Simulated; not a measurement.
The relaxed structure here is a generated cell of AlNi: the first start was made by placing the elements on the sites of a structure type, and the end was not matched to a known phase here, so it may be hypothetical. Known forms of AlNi include space group No. 221.

The end point of a relaxation of AlNi. The numbers are results of r2SCAN (plane waves to 500 eV, PAW, scalar-relativistic), not measurements.

```cif
data_Al2Ni2
_chemical_formula_sum 'Al2 Ni2'
_space_group_name_H-M_alt 'P 1'
_space_group_IT_number 1
_cell_length_a 2.69475
_cell_length_b 3.58373
_cell_length_c 5.05494
_cell_angle_alpha 90.000
_cell_angle_beta 90.000
_cell_angle_gamma 90.000
loop_
_space_group_symop_operation_xyz
  'x, y, z'
loop_
_atom_site_label
_atom_site_type_symbol
_atom_site_fract_x
_atom_site_fract_y
_atom_site_fract_z
_atom_site_occupancy
Al1 Al 0.00000 0.00000 0.16075 1
Al2 Al 0.50000 0.50000 0.83925 1
Ni1 Ni 0.00000 0.00000 0.64734 1
Ni2 Ni 0.50000 0.50000 0.35266 1
```

Determine the symmetry and give the standard cell with its independent sites.

Space group Pmmn, origin choice 1 (No. 59); a = 2.695 Å, b = 3.584 Å, c = 5.055 Å, α = β = γ = 90.00°

```tsv
atom	site	symmetry	x	y	z
Al	2a	mm2	0.0000	0.0000	0.1607
Ni	2a	mm2	0.0000	0.0000	0.6473
```

Give the shortest distances between elements (the closest pairs, up to four, under 3.6 Å).

Al–Ni 2.44 Å; Ni–Ni 2.69 Å; Al–Al 2.69 Å.

The volume per atom comes out as 12.20 Å³ and the band gap is no gap (metallic). The density of states at the Fermi level comes out as about 0.56 states/eV/atom (0.05 eV Fermi–Dirac broadening, 17×13×9 k-mesh).

No spin polarisation in the result. A magnetic state may lie lower.

It was reached from a disturbed copy of a P4/nmm (No. 129) cell (AFLOW prototype AB_tP4_129_c_c (B11, as in TiCu)), against which it lies -0.02 eV/atom.
